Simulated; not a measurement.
A run. Input:

Input:
```yaml
crystal:
  lattice:
    - [0.0, 2.8324086346, 2.8324086346]
    - [2.8324086346, 0.0, 2.8324086346]
    - [2.8324086346, 2.8324086346, 0.0]
  atoms:
    - { symbol: Ga, position: [0.0, 0.0, 0.0] }
    - { symbol: As, position: [0.25, 0.25, 0.25] }
kpoints:
  mp_grid: { grid: [9, 9, 9] }
hamiltonian:
  xc: r2scan
  pseudopotentials: { paw: { folder: ./paw }, kind: paw }
scf:
  occupations: { method: gaussian, width: 0.01 }
relax:
  f_tol: 0.01
  max_steps: 60
  cell: { stress_tol: 0.008 }
output: { eigenvalues: true }
```

Output (shortened):

```
Pseudopotential: Ga, paw, valence charge 13
Pseudopotential: As, paw, valence charge 15
Functional definition: r2SCAN
Crystal: 2 atoms, lattice volume = 45.446 Å³
Basis set: ecut = 500 eV, 1139 PW (Γ), exchange–correlation on 120×120×120 points (64 copies of the dense FFT grid, shifted against one another)
Bands: 18, of which v1, the nominal top of the filled ones, is band 14 counted from 1 (13 counted from 0)
Symmetry: 24 space group operations
Space group: F-43m (ITA 216), of the structure as read, at distance tolerance 3.6e-5 Å
k-points: 35 of 729 (time reversal used)
iter 1 solved again at ethr=2.00e-3 eV; its pass at ethr=3.10e-3 eV (dr2=5.60e-1 eV) is discarded
SCF iter   1: F=—  HF=-8655.770868 eV  |F-HF|=—  |Δ(HF+E_count)|=         —  Δρ=4.89e-2  dr2=5.64e-1  dr2_τ=5.46e-3  ethr=2.00e-3  ⟨swp⟩=1.0  Hψ=3900  notcnv=0
preconditioner: auto → none
SCF iter   2: F=—  HF=-8655.768025 eV  |F-HF|=—  |Δ(HF+E_count)|=   2.84e-3  Δρ=2.14e-2  dr2=1.06e-1  dr2_τ=6.49e-4  ethr=2.00e-3  ⟨swp⟩=3.2  Hψ=1097  notcnv=0
SCF iter   3: F=—  HF=-8655.782824 eV  |F-HF|=—  |Δ(HF+E_count)|=   1.48e-2  Δρ=7.28e-3  dr2=1.37e-2  dr2_τ=1.46e-4  ethr=3.79e-4  ⟨swp⟩=2.1  Hψ=1088  notcnv=0
SCF iter   4: F=—  HF=-8655.772029 eV  |F-HF|=—  |Δ(HF+E_count)|=   1.08e-2  Δρ=7.88e-4  dr2=1.07e-4  dr2_τ=3.75e-6  ethr=4.88e-5  ⟨swp⟩=3.0  Hψ=1179  notcnv=0
SCF iter   5: F=—  HF=-8655.772072 eV  |F-HF|=—  |Δ(HF+E_count)|=   4.30e-5  Δρ=3.00e-4  dr2=1.62e-5  dr2_τ=4.96e-7  ethr=3.81e-7  ⟨swp⟩=2.0  Hψ=1238  notcnv=0
SCF iter   6: F=—  HF=-8655.772080 eV  |F-HF|=—  |Δ(HF+E_count)|=   8.08e-6  Δρ=5.54e-5  dr2=6.26e-7  dr2_τ=1.04e-8  ethr=5.79e-8  ⟨swp⟩=2.0  Hψ=1081  notcnv=0
SCF iter   7: F=-8655.772081 eV  HF=-8655.772081 eV  |F-HF|=1.63e-8  |Δ(HF+E_count)|=   5.36e-7  Δρ=8.80e-6  dr2=2.77e-8  dr2_τ=8.42e-10  ethr=3.57e-10  ⟨swp⟩=5.8  Hψ=2927  notcnv=0
SCF 1 converged in 7 iterations: F = -8655.772081 eV  dr2 = 2.77e-8
relax step   1: F+E_penalty+E_count = -8655.77208079 eV  Δ(F+E_penalty+E_count) = +0.000e0 eV  max|allowed force component| = 6.216e-18 eV/Å  Δτ_max = 0.0000 Å  P = +0.026 GPa  Ω = 45.446 Å³  (7 SCF iters, dr2 threshold 1.00e-7 eV, accepted)
Crystal: 2 atoms, lattice volume = 45.460 Å³
iter 1 solved again at ethr=4.44e-10 eV; its pass at ethr=3.10e-3 eV (dr2=1.24e-7 eV) is discarded
SCF iter   1: F=—  HF=-8655.772078 eV  |F-HF|=—  |Δ(HF+E_count)|=         —  Δρ=1.71e-5  dr2=1.20e-7  dr2_τ=1.56e-7  ethr=4.44e-10  ⟨swp⟩=2.0  Hψ=3582  notcnv=0
preconditioner: auto → none
SCF iter   2: F=—  HF=-8655.772079 eV  |F-HF|=—  |Δ(HF+E_count)|=   8.71e-7  Δρ=1.07e-5  dr2=5.32e-8  dr2_τ=2.35e-10  ethr=4.30e-10  ⟨swp⟩=2.0  Hψ=945  notcnv=0
SCF iter   3: F=—  HF=-8655.772079 eV  |F-HF|=—  |Δ(HF+E_count)|=   1.15e-9  Δρ=4.40e-6  dr2=7.48e-9  dr2_τ=1.45e-10  ethr=1.90e-10  ⟨swp⟩=2.0  Hψ=939  notcnv=0
SCF iter   4: F=-8655.772079 eV  HF=-8655.772079 eV  |F-HF|=4.87e-10  |Δ(HF+E_count)|=   1.22e-9  Δρ=1.27e-6  dr2=8.29e-10  dr2_τ=8.61e-12  ethr=6.12e-12  ⟨swp⟩=3.0  Hψ=2431  notcnv=0
SCF 2 converged in 4 iterations: F = -8655.772079 eV  dr2 = 8.29e-10
relax step   2: F+E_penalty+E_count = -8655.77207854 eV  Δ(F+E_penalty+E_count) = +2.252e-6 eV  max|allowed force component| = 1.388e-17 eV/Å  Δτ_max = 0.0000 Å  P = +0.003 GPa  Ω = 45.460 Å³  energy of the carried Pulay correction = -3.575e-6 eV  (4 SCF …
Crystal: 2 atoms, lattice volume = 45.460 Å³
iter 1 solved again at ethr=8.66e-8 eV; its pass at ethr=3.10e-3 eV (dr2=2.43e-5 eV) is discarded
SCF iter   1: F=—  HF=-8655.772078 eV  |F-HF|=—  |Δ(HF+E_count)|=         —  Δρ=9.77e-7  dr2=3.94e-10  dr2_τ=7.69e-12  ethr=8.66e-8  ⟨swp⟩=3.0  Hψ=4705  notcnv=0
preconditioner: auto → none
SCF iter   2: F=—  HF=-8655.772079 eV  |F-HF|=—  |Δ(HF+E_count)|=   2.17e-7  Δρ=7.47e-7  dr2=2.75e-10  dr2_τ=4.46e-12  ethr=1.41e-12  ⟨swp⟩=3.0  Hψ=1393  notcnv=0
SCF iter   3: F=—  HF=-8655.772079 eV  |F-HF|=—  |Δ(HF+E_count)|=  6.73e-11  Δρ=1.59e-7  dr2=1.39e-11  dr2_τ=5.62e-13  ethr=9.82e-13 (applied; sched 1.00e-12)  ⟨swp⟩=2.0  Hψ=763  notcnv=0
SCF iter   4: F=—  HF=-8655.772079 eV  |F-HF|=—  |Δ(HF+E_count)|=  3.64e-12  Δρ=3.93e-8  dr2=3.46e-13  dr2_τ=2.12e-14  ethr=1.00e-12  ⟨swp⟩=3.7  Hψ=2857  notcnv=0
SCF iter   5: F=-8655.772079 eV  HF=-8655.772079 eV  |F-HF|=1.82e-12  |Δ(HF+E_count)|=  1.82e-12  Δρ=3.29e-8  dr2=2.15e-13  dr2_τ=2.42e-15  ethr=1.00e-12  ⟨swp⟩=4.7  Hψ=2306  notcnv=0
SCF 3 converged in 5 iterations: F = -8655.772079 eV  dr2 = 2.15e-13
relax step   3: F+E_penalty+E_count = -8655.77207854 eV  Δ(F+E_penalty+E_count) = -2.437e-10 eV  max|allowed force component| = 1.413e-17 eV/Å  Δτ_max = 0.0000 Å  P = +0.003 GPa  Ω = 45.460 Å³  stress off target by 3.46e-3 GPa  SCF on the basis re-selected at …
basis re-selected at this cell: Δ(F+E_penalty+E_count) = -2.437e-10 eV, ΔP = +0.000 GPa vs the last step
the relaxation is at rest under the 24 symmetry operations that the run kept from its start: a minimum is not shown …
SCF converged after 5 iterations
Stability not checked: this state was not tested for a lower state beside it, because too few of the mixer's solves of this state at the end of the SCF gave a …
Free energy (F): -8655.772079 eV
Harris-Foulkes:  -8655.772079 eV  (|F-HF|=1.82e-12)
Internal energy: -8655.772079 eV  (E = F + TS)
E sigma→0 (E₀):  -8655.772079 eV
Fermi energy:    8.077519 eV
--- Per-component energies (eV) ---
  E_band       = -340.478155
  E_kinetic    = 208.804809
  E_local      = -3670.015594  (includes V_loc(G=0)·N_el)
  E_nonlocal   = -484.159782
  E_hartree    = 2139.626376
  E_xc         = -123.550870
  E_vxc        = -135.920433  (∫ρ·V_xc dr)
  E_paw        = -4031.216208  (= ΣΔE_a)
  E_vpaw       = -545.566230  (= ΣTr[D̂ρ^β])
  E_aug_tail   = 0.000052  (compensation charges beyond the density's cutoff)
  E_vtau       = 7.126289  (kinetic-family band-sum trace: ∫τ·v_τ [+ j·A + Jᵃ·Aᵃ] dr)
  E_ewald      = -2693.150403
  E_core_change = -2.110460  (= ΣΔE_core)
  E_smearing   =  0.000000  (= −TS)
  E_closure    =  0.000000  (closes the sum)
  Σ components = -8655.772079   (vs F -8655.772079, Δ=0.00e0)
  [band-id]    e_kinetic+e_local+e_nonlocal+2·e_hartree+e_vxc+e_vpaw+e_augmentation_tail+e_vtau = -340.478136   (vs E_band -340.478155, Δ=1.89e-5)
--- Forces (eV/Å), atoms counted from 1 ---
  atom   1  Ga     0.00000000     0.00000000     0.00000000
  atom   2  As     0.00000000     0.00000000     0.00000000
  max |Σ_I F_I| component: 2.26e-17 eV/Å
--- Stress (GPa, compression-positive) ---
        0.003464       0.000000       0.000000
        0.000000       0.003464       0.000000
        0.000000       0.000000       0.003464
  P = ⅓ Tr σ = 0.0035 GPa (0.035 kbar)
--- Band table (eV; the first three rows and the last of 35) ---
  k-point 0: bands = ["-28.2131", "-28.2131", "-28.2131", "-28.2012", "-28.2012", "-7.6102", "-7.6102", "-7.6102", "-7.5232", "-7.5232", "-5.5658", "7.5927", "7.5927", "7.5927", "8.5622", "11.6446", "11.6446", "11.6446"]
  k-point 1: bands = ["-28.2131", "-28.2130", "-28.2130", "-28.2012", "-28.2012", "-7.6225", "-7.6072", "-7.6072", "-7.5233", "-7.5233", "-5.4144", "5.9462", "7.3978", "7.3978", "9.4966", "11.9371", "11.9371", "12.0234"]
  k-point 2: bands = ["-28.2130", "-28.2127", "-28.2127", "-28.2011", "-28.2011", "-7.6505", "-7.6001", "-7.6001", "-7.5231", "-7.5231", "-4.9857", "3.9003", "6.9985", "6.9985", "9.4892", "12.4541", "12.4541", "13.5575"]
  k-point 34: bands = ["-28.2130", "-28.2123", "-28.2112", "-28.2013", "-28.2005", "-7.7173", "-7.5762", "-7.5641", "-7.5345", "-7.5188", "-2.9938", "0.9075", "3.8707", "4.5094", "12.1709", "12.4816", "13.3288", "15.1034"]
--- Relaxed structure (2 steps of the walk, 2 accepted, 1 SCFs on fresh bases) ---
  F+E_penalty+E_count = -8655.77207854 eV   max|allowed force component| = 1.413e-17 eV/Å   (the final SCF, on the basis selected at the relaxed cell)
  cell:  # Å, volume = 45.4604 Å³
    - [0.0, 2.83270426833265, 2.83270426833265]
    - [2.83270426833265, 0.0, 2.83270426833265]
    - [2.83270426833265, 2.83270426833265, 0.0]
  atoms:
    - { symbol: Ga, position: [0.0, 0.0, 0.0] }
    - { symbol: As, position: [0.25, 0.25, 0.25] }
```

Cost: very roughly 22 core-seconds on shared cores.

The cell was relaxed with r²SCAN under the symmetry of its start. Scalar-relativistic: spin–orbit coupling is off unless named, which matters more the heavier the elements.

Potentials: the earlier of the program's two PAW sets. The files were generated under PBE; for other functionals the program regenerates the frozen cores, and for LDA and PBEsol the local potential too.

The program is a plane-wave DFT code.
